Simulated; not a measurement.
Ga:
```
CELL_PARAMETERS angstrom
      2.91902     0.00000     0.00000
     -1.45951     2.52794     0.00000
      0.00000     0.00000     4.82298
ATOMIC_POSITIONS crystal
  Ga 0.33333 0.66667 0.75000
  Ga 0.66667 0.33333 0.25000
```

Relaxed with PBEsol. Special points in fractions of this cell's reciprocal vectors: Γ (0.000, 0.000, 0.000); M (0.500, 0.000, 0.000); K (0.333, 0.333, 0.000); A (0.000, 0.000, 0.500); L (0.500, 0.000, 0.500); H (0.333, 0.333, 0.500).

Task: List the band energies nearest the Fermi level at these points for PBEsol with spin–orbit coupling in a plane-wave PAW code.

Result: In eV from the Fermi level; about four levels below and three above (degenerate sets whole), none deeper than 8.9 eV; points with the same levels are listed once.

```tsv
k	below	above
Γ	-5.08 -5.08 -4.24 -4.24	10.30 10.30 10.54 10.54
M	-5.62 -5.62 -4.97 -4.97	0.60 0.60 0.61 0.61
K	-3.69 -3.69 -2.35 -2.35	2.54 2.54 2.63 2.63
A	–	3.61 3.61 3.61 3.61
L	-3.25 -3.25 -3.25 -3.25	7.04 7.04 7.04 7.04
H	-0.70 -0.70 -0.62 -0.62	9.18 9.18 9.24 9.24
```

Space group P6_3/mmc (hcp (Mg type)). The start of the workflow was typed in or built on a structure type; neither database checked (COD, Materials Project) lists it. It is not the phase usual at ambient conditions (space group No. 64). Symmetry was held in the PBEsol relaxation. At this level the phase is mechanically unstable.

Potentials: the earlier of the program's two PAW sets. The files were generated under PBE; for other functionals the program regenerates the frozen cores, and for LDA and PBEsol the local potential too.
